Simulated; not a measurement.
TiPbO₃:
```
TiPbO3
1.0
    3.88392     0.00000     0.00000
    0.00000     3.88392     0.00000
    0.00000     0.00000     3.88392
Pb Ti O
1 1 3
Direct
  0.00000   0.00000   0.00000
  0.50000   0.50000   0.50000
  0.00000   0.50000   0.50000
  0.50000   0.50000   0.00000
  0.50000   0.00000   0.50000
```

Cartesian axes are those of the cell as given.

**Question.** Give the high-frequency dielectric tensor and the Born effective charge tensors of the independent atoms from DFPT, the unnamed program at the LDA level (PAW).

**Answer.** 
ε∞:
```
8.58  0.00  0.00
0.00  8.58  0.00
0.00  0.00  8.58
```
Z* of atom 1 (Pb), rows: field, columns: displacement, in e:
```
3.92  0.00  0.00
0.00  3.92  0.00
0.00  0.00  3.92
```
Z* of atom 2 (Ti), rows: field, columns: displacement, in e:
```
7.21  0.00  0.00
0.00  7.21  0.00
0.00  0.00  7.21
```
Z* of atom 3 (O), rows: field, columns: displacement, in e:
```
-5.91   0.00   0.00
 0.00  -2.61   0.00
 0.00   0.00  -2.61
```

Space group Pm-3m (cubic perovskite). This is a known high-temperature phase of the composition, computed here at zero pressure and temperature. The cell was relaxed with LDA under the symmetry of its start. At this level the phase is dynamically unstable (imaginary phonons). The run is not spin-polarised. Spin–orbit coupling is left out wherever it is not named.

Potentials: the later of the program's two PAW sets.
